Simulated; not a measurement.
# Field gradients at the nuclei in SiHg2O4

The cell is a computed structure from the Materials Project (it need not be an observed phase).

Space group Fddd:1 (No. 70); a = 6.6045, b = 11.2248, c = 11.3716 Å.

```
site  Wyckoff  site symmetry       x       y       z
  Si       8a            222  0.0000  0.0000  0.0000
  Hg      16f            .2.  0.7500  0.9349  0.7500
   O      32h              1  0.6400  0.9086  0.5804
```

One atom of each set is listed; the run and its k-mesh use a cell of 14 atoms with edges of 7.99, 6.58, 6.51 Å.

The numbers come from a DFT calculation (r2SCAN, plane waves and PAW, scalar-relativistic, 500 eV cutoff, Γ-centred 5×5×5 k-points, Fermi–Dirac smearing 0.02 eV).

C_Q = eQV_zz/h, which is 24.18 MHz for Q = 1 b and V_zz = 10²¹ V/m²; η = (V_xx − V_yy)/V_zz.

201Hg: I = 3/2, Q = 387.0 mb; 17O: I = 5/2, Q = -25.58 mb. Q values from Pyykkö, Mol. Phys. 116, 1328 (2018).

(1) Give the quadrupolar parameters of the distinct sites.

## Answers

(1) 

```csv
site,atoms,first shell,V_zz (10²¹ V/m²),η,C_Q (MHz)
Si,2,4 O at 1.66 Å,0.29,0.16,–
Hg,4,"2 O at 2.08 Å, angle 164°; also 4 O at 2.76–2.83 Å",-49.2,0.15,-460
O,8,"1 Si at 1.66 Å, 1 Hg at 2.08 Å, angle 128°; also 2 Hg at 2.76–2.83 Å",9.88,0.68,-6.11
```

At Hg V_zz points along the line of its two bonds (within 1°). At O V_zz points along the longer of its two bonds, to Hg (within 12°).

Si has no stable isotope with a ground-state quadrupole moment in the table, so no C_Q is given.

At this cell the r2SCAN pressure is -6 GPa, so with r2SCAN the cell would shrink if it were relaxed. The entry's cell may itself be off. The largest force is 0.4 eV/Å, so the atoms aren't at the calculated equilibrium and relaxing them would move these values. Spin–orbit coupling is left out, which by the program's warning shifts gradients at and beside Hg by some per cent, and by up to a factor of two.

The run behind this (14 atoms in its input) took 88 s (wall time) on one thread of Arm Neoverse V1. The command was `dft run input.yaml --threads 1 --pin off --max-ram 2560MiB --backend cpu --events-out ev --progress --plain --runs-dir out`. The host was shared, and the program was a development build.
